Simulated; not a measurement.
Cr3GeN:
```yaml
crystal:
  lattice:
    - [3.85516, 0.00000, 0.00000]
    - [0.00000, 3.85516, 0.00000]
    - [0.00000, 0.00000, 3.85516]
  atoms:
    - { symbol: Ge, position: [0.00000, 0.00000, 0.00000] }
    - { symbol: N, position: [0.50000, 0.50000, 0.50000] }
    - { symbol: Cr, position: [0.00000, 0.50000, 0.50000] }
    - { symbol: Cr, position: [0.50000, 0.50000, 0.00000] }
    - { symbol: Cr, position: [0.50000, 0.00000, 0.50000] }
```
The run is spin-polarised; directions of the spins, atom by atom: ↓ ↓ ↑ ↑ ↑ (small on Ge and N).

Relaxed with r²SCAN. Special points in fractions of this cell's reciprocal vectors: Γ (0.000, 0.000, 0.000); X (0.000, 0.500, 0.000); M (0.500, 0.500, 0.000); R (0.500, 0.500, 0.500).

Task: List the band energies nearest the Fermi level at these points for plane-wave PAW r²SCAN.

Result: In eV from the Fermi level; about four levels below and three above (degenerate sets whole), none deeper than 8.9 eV; points with the same levels are listed once.

| k | below | above |
|---|---|---|
| Γ ↑ | -1.14 -1.14 -1.14 -0.68 -0.68 | 0.18 0.18 0.18 |
| X ↑ | -0.93 -0.93 -0.87 -0.42 | 0.60 0.60 1.00 |
| M ↑ | -1.15 -0.67 -0.67 -0.33 | 1.09 1.09 1.28 |
| R ↑ | -1.95 -1.95 -1.95 -0.77 -0.77 | 0.48 0.63 0.63 0.63 |
| Γ ↓ | -2.22 -2.22 -0.08 -0.08 -0.08 | 1.43 1.43 1.43 |
| X ↓ | -3.05 -3.05 -1.97 -0.84 | 0.49 0.84 0.85 0.85 |
| M ↓ | -4.49 -4.49 -3.00 -0.66 -0.66 | 0.01 0.01 0.71 |
| R ↓ | -3.92 -3.92 -3.92 -0.64 -0.64 -0.64 | 0.08 0.08 0.08 |

Space group Pm-3m (anti-perovskite). A made-up cell: these elements were put on the sites of a structure type; neither database checked (COD, Materials Project) lists it. COD files the formula under space group No. 113. Its standing as an ambient phase is unchecked. The r²SCAN relaxation kept the symmetry of its start; its stability against distortions is not shown here. Spin order of the final state: ferromagnetic among the Cr atoms, not a proven ground state. The program gave a warning on the electronic state, which may not be the lowest. No Hubbard U is applied. Scalar-relativistic: spin–orbit coupling is off unless named, which matters more the heavier the elements.

Potentials: the earlier of the program's two PAW sets. The files were generated under PBE; for other functionals the program regenerates the frozen cores, and for LDA and PBEsol the local potential too.
